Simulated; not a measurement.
P (simple cubic, Pm-3m), a = b = c = 2.442 Å, α = β = γ = 90.00°.

Relaxed with PBE.

Q: Which orbitals make up the states near the Fermi level in DFT-PBE with PAW potentials?

A: Within 0.5 eV of the Fermi level: P 3p 79 %, P 3s 14 %, outside the projected shells 6 %. Projections are on Löwdin-orthogonalised atomic valence shells; empty p or d shells of many metals are not among them.

Q: Tabulate the density of states.

A: States/eV per cell of 1 atom, in 0.25 eV bins, energy from the Fermi level.

| E (eV) | total | P 3p | P 3s |
|---|---|---|---|
| -7.85 | 0.28 | 0.18 | 0.09 |
| -7.60 | 0.28 | 0.20 | 0.09 |
| -7.35 | 0.28 | 0.21 | 0.07 |
| -7.10 | 0.29 | 0.23 | 0.06 |
| -6.85 | 0.30 | 0.24 | 0.06 |
| -6.60 | 0.32 | 0.26 | 0.05 |
| -6.35 | 0.33 | 0.28 | 0.05 |
| -6.10 | 0.35 | 0.30 | 0.05 |
| -5.85 | 0.38 | 0.33 | 0.05 |
| -5.60 | 0.41 | 0.36 | 0.05 |
| -5.35 | 0.49 | 0.44 | 0.05 |
| -5.10 | 0.50 | 0.45 | 0.05 |
| -4.85 | 0.49 | 0.43 | 0.04 |
| -4.60 | 0.48 | 0.43 | 0.05 |
| -4.35 | 0.47 | 0.42 | 0.05 |
| -4.10 | 0.46 | 0.40 | 0.05 |
| -3.85 | 0.46 | 0.41 | 0.05 |
| -3.60 | 0.45 | 0.39 | 0.05 |
| -3.35 | 0.44 | 0.38 | 0.05 |
| -3.10 | 0.45 | 0.39 | 0.06 |
| -2.85 | 0.44 | 0.37 | 0.06 |
| -2.60 | 0.44 | 0.36 | 0.06 |
| -2.35 | 0.44 | 0.37 | 0.06 |
| -2.10 | 0.47 | 0.40 | 0.06 |
| -1.85 | 0.44 | 0.37 | 0.06 |
| -1.60 | 0.42 | 0.35 | 0.06 |
| -1.35 | 0.39 | 0.32 | 0.05 |
| -1.10 | 0.37 | 0.31 | 0.05 |
| -0.85 | 0.37 | 0.30 | 0.05 |
| -0.60 | 0.34 | 0.28 | 0.05 |
| -0.35 | 0.32 | 0.26 | 0.05 |
| -0.10 | 0.32 | 0.26 | 0.04 |
| 0.15 | 0.32 | 0.25 | 0.05 |
| 0.40 | 0.30 | 0.23 | 0.05 |
| 0.65 | 0.30 | 0.23 | 0.05 |
| 0.90 | 0.32 | 0.24 | 0.06 |
| 1.15 | 0.36 | 0.24 | 0.06 |
| 1.40 | 0.38 | 0.24 | 0.06 |
| 1.65 | 0.40 | 0.24 | 0.07 |
| 1.90 | 0.42 | 0.24 | 0.07 |
| 2.15 | 0.43 | 0.24 | 0.07 |
| 2.40 | 0.45 | 0.24 | 0.07 |
| 2.65 | 0.47 | 0.25 | 0.06 |
| 2.90 | 0.48 | 0.25 | 0.06 |
| 3.15 | 0.47 | 0.25 | 0.06 |
| 3.40 | 0.50 | 0.26 | 0.06 |
| 3.65 | 0.50 | 0.25 | 0.06 |
| 3.90 | 0.51 | 0.26 | 0.05 |
| 4.15 | 0.54 | 0.28 | 0.05 |
| 4.40 | 0.56 | 0.28 | 0.05 |
| 4.65 | 0.58 | 0.29 | 0.04 |

This is a known high-pressure phase of the composition, computed here at zero pressure and temperature. Symmetry was held in the PBE relaxation; whether a distortion lowers the energy is not shown.

Potentials: the later of the program's two PAW sets.
